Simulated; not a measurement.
CaMg2Bi2 in space group P-3m1 (No. 164; Mg on 2d, Bi on 2d, Ca on 1a) at seven volumes, the unnamed program at the PBE level (PAW), shape and atoms relaxed at each. One row is withheld.

```csv
V (Å³/atom),P (GPa),gap on the k-mesh (eV)
27.952,4.01,0.68
28.874,?,?
29.795,1.13,0.55
30.717,0.00,0.44
31.638,-0.97,0.34
32.560,-1.80,0.24
33.481,-2.50,0.15
```

**Question.** Fit the shown pressures and predict the withheld one.

**Answer.** P = (3/2)B₀(x^(7/2) − x^(5/2))[1 + (3/4)(B′ − 4)(x − 1)] with x = (V₀/V)^(2/3). Least squares on the six rows gives V₀ = 30.715 Å³/atom, B₀ = 34.8 GPa, B′ = 4.24. At V = 28.874, x = 1.0421 and P = 2.45 GPa. The run itself gave 2.45 GPa.

**Question.** Do the same for the gap.

**Answer.** A parabola in y = ln(V/V₀) gives E_g = 0.44 + (-3.1)y + (-5)y² eV; at y = -0.0618 that is 0.61 eV. The run gave 0.67 eV, so one smooth curve does not hold; the edges may move to other bands or points. The 7×7×4 mesh holds Γ but not M or L, so if an edge moves to one of those, the true gap is smaller than the one listed.

The workflow started from an entry of the Crystallography Open Database (COD). Its standing as an ambient phase is unchecked. The cell was relaxed with PBE under the symmetry of its start; whether a distortion lowers the energy is not shown. Spin–orbit coupling is left out wherever it is not named.

Potentials: the later of the program's two PAW sets.
